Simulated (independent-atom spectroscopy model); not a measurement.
Ion backscattering of LuFe₆Ge₆

Material: LuFe₆Ge₆, density 8.576 g/cm³ (from a DFT-relaxed cell). Calculated for a thin film: kinematic factor at the mean atomic weight, Rutherford cross section in the laboratory frame with L'Ecuyer screening, area = atoms × cross section. Energy loss, isotope splitting and nuclear resonances are left out, resolution is ideal, and atoms about as light as the ion give no peak.

Input settings:

```yaml
task: "rbs"
elements: ["Lu", "Fe", "Ge"]
counts: [1, 6, 6]
density: 8.576   # g/cm^3
ion: "He"
ion_energy: 2.3   # MeV
scattering_angle: 170   # deg
```

Conditions: 2.3 MeV ⁴He ions, scattering angle 170°.

```tsv
energy (keV)	assignment	relative intensity	kinematic factor	cross section (b/sr)
1730	Fe	65.8	0.7520	0.663
1848	Ge	100.0	0.8033	1.01
2100	Lu	81.8	0.9132	4.95
```

Problem. How do the shares of the listed intensity compare with the atomic fractions?

Solution. Ge: 40.4 % of the intensity, 46.2 % of the atoms; Lu: 33.0 % of the intensity, 7.7 % of the atoms; Fe: 26.6 % of the intensity, 46.2 % of the atoms. The Rutherford cross section grows roughly as Z².
